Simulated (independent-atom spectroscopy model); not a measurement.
X-ray reflectivity of ZrN / MgO

Simulated: specular X-ray reflectivity by Parratt recursion with Névot-Croce roughness and Henke factors; no beam divergence or background; θ is the grazing angle of incidence, not 2θ. Photon energy 8047.8 eV; layers from the top.

| layer | density (g/cm³) | thickness (nm) | roughness of its top (nm) |
| --- | --- | --- | --- |
| ZrN | 6.87 | 3.32 | 0.39 |
| MgO | 3.58 | substrate | 0.18 |

(θ (°), log₁₀ R): (0.100, -0.01), (0.150, -0.02), (0.200, -0.03), (0.250, -0.05), (0.300, -0.53), (0.350, -0.85), (0.400, -1.07), (0.450, -1.25), (0.500, -1.41), (0.550, -1.56), (0.600, -1.70), (0.650, -1.84), (0.700, -1.98), (0.750, -2.11), (0.800, -2.25), (0.850, -2.39), (0.900, -2.54), (0.950, -2.69), (1.000, -2.86), (1.050, -3.03), (1.100, -3.22), (1.150, -3.42), (1.200, -3.63), (1.250, -3.86), (1.300, -4.10), (1.350, -4.31), (1.400, -4.44), (1.450, -4.45), (1.500, -4.39), (1.550, -4.31), (1.600, -4.24), (1.650, -4.19), (1.700, -4.16), (1.750, -4.14), (1.800, -4.14), (1.850, -4.15), (1.900, -4.17), (1.950, -4.21), (2.000, -4.26), (2.050, -4.32), (2.100, -4.39), (2.150, -4.47), (2.200, -4.56), (2.250, -4.67), (2.300, -4.80), (2.350, -4.94), (2.400, -5.10), (2.450, -5.30), (2.500, -5.53), (2.550, -5.83)

The reflectivity stays below one half from 0.3° on. Away from its ends the grid shows 1 minimum deeper than 0.02 in log₁₀ R, and log₁₀ R is -5.8 at 2.55°.
